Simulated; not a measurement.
# What DFT gives for GeBr$_{2}$O$_{6}$

```yaml
crystal:
  lattice:
    - [5.25317, 0.00000, 0.00000]
    - [-2.62659, 4.54938, 0.00000]
    - [0.00000, 0.00000, 4.32349]
  atoms:
    - { symbol: Br, position: [0.33330, 0.66670, 0.69500] }
    - { symbol: Br, position: [0.66670, 0.33330, 0.30500] }
    - { symbol: O, position: [0.14400, 0.85600, 0.21300] }
    - { symbol: O, position: [0.14400, 0.28800, 0.21300] }
    - { symbol: O, position: [0.71200, 0.85600, 0.21300] }
    - { symbol: O, position: [0.85600, 0.14400, 0.78700] }
    - { symbol: O, position: [0.28800, 0.14400, 0.78700] }
    - { symbol: O, position: [0.85600, 0.71200, 0.78700] }
    - { symbol: Ge, position: [0.00000, 0.00000, 0.00000] }
```

Single point with r2SCAN, no spin polarisation. Cutoff 500 eV, PAW datasets, 8×8×8 Γ-centred k mesh, gaussian filling (width 0.0677 eV).

Forces: The largest is on O3 (and as large on other atoms): 10.69 eV/Å, components (7.66, -4.43, 6.00). It makes 179° with the line to a nearest neighbour, Ge9 at 1.60 Å, pointing away from it.
Stress: The pressure is 49.4 GPa (compression positive), so with the atoms held at these fractions the cell would first expand; the forces are large, so a full relaxation may end otherwise. The principal stresses 47.8, 47.8, 52.8 GPa differ, so its shape would change too.
Formation energy: 1.64 eV an atom against the elements' usual phases (free molecules for gases, crystals otherwise, with no correction for O₂ or N₂), so at this geometry it isn't bound against them. Relaxing would lower it.
Charges: Bader charges in e: Ge +2.79, Br +0.67, O -0.69. In the mean Ge gives up most and O takes most.
Contacts: O–Ge at 1.60 Å: least valence density 1.49 e/Å³ and ELF 0.46 there. Br–O at 2.66 Å: least valence density 0.20 e/Å³ and ELF 0.14 there. These are pseudo-fields; inside the PAW spheres they differ from the all-electron ones.
Electronic structure: It is a metal, with about 12 states/eV a cell as the mean within 0.25 eV of the Fermi level, mostly O p (74 %) and Br p (24 %).

Origin: a known structure type with other elements, at an estimated volume, so it need not be a known compound. Caveats: many states at the Fermi level without spin polarisation, so a magnetic state may lie lower; atoms or cell far from equilibrium.

The run behind this (9 atoms in its input) needed 2 min of wall time on one thread (processor not recorded). The program was a development build.
